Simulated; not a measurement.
**AcAgSi (BaPtSb-type structure)**

The computed numbers are results of PBEsol, scalar-relativistic (no spin polarisation) in a plane-wave PAW code at 600 eV, 8×8×8 k-mesh, Gaussian smearing of 0.05 eV; PAW files: the program's generated set soft_2.

```
Ac Ag Si
1.0
     4.42241    0.00000    0.00000
    -2.21120    3.82992    0.00000
     0.00000    0.00000    4.38353
Ac Ag Si
1 1 1
Direct
  0.00000 0.00000 0.00000
  0.66667 0.33333 0.50000
  0.33333 0.66667 0.50000
```

The structure was built from a prototype; whether the compound forms in it isn't claimed.

The run above is the reference. The same cell was run again with other input settings; several of them aren't fit for production, so the rows show the settings' effect and aren't properties of the material.

| keys changed | outcome | ΔE (meV/atom) | P (GPa) | gap on the mesh (eV) | cell moment (μB) | largest force component (eV/Å) | SCF iterations | rough core-seconds | new warnings |
| --- | --- | --- | --- | --- | --- | --- | --- | --- | --- |
| none (reference) | converged | 0.0 | -0.1 | metal | – | 0.000 | – | – | – |

ΔE is the energy with the smearing extrapolated to zero. It is left out where the change alters the Hamiltonian or the spin treatment. The varied runs start from atomic densities (corrected by the program's trained start where that serves), with the default search for lower states unless a row changes it.

(1) What happens with these changes: hamiltonian.xc: "pbesol" → "lda"; scf.initial_density.chi_scale: 0.0?

(2) What happens with these changes: scf.occupations.method: "gaussian" → "fermi_dirac"; scf.occupations.width: 0.05 → 0.3?

Answers:

(1) outcome converged, P (GPa) -2.1, gap on the mesh (eV) metal, largest force component (eV/Å) 0.000, SCF iterations 9, rough core-seconds 30.

(2) outcome converged, ΔE (meV/atom) -1.1, P (GPa) 0.1, gap on the mesh (eV) metal, largest force component (eV/Å) 0.000, SCF iterations 9, rough core-seconds 40.

1 further run (cut off, refused for memory, with changed atoms or starts, or in doubt) is left out.

Of the reference: These numbers lack spin–orbit coupling.
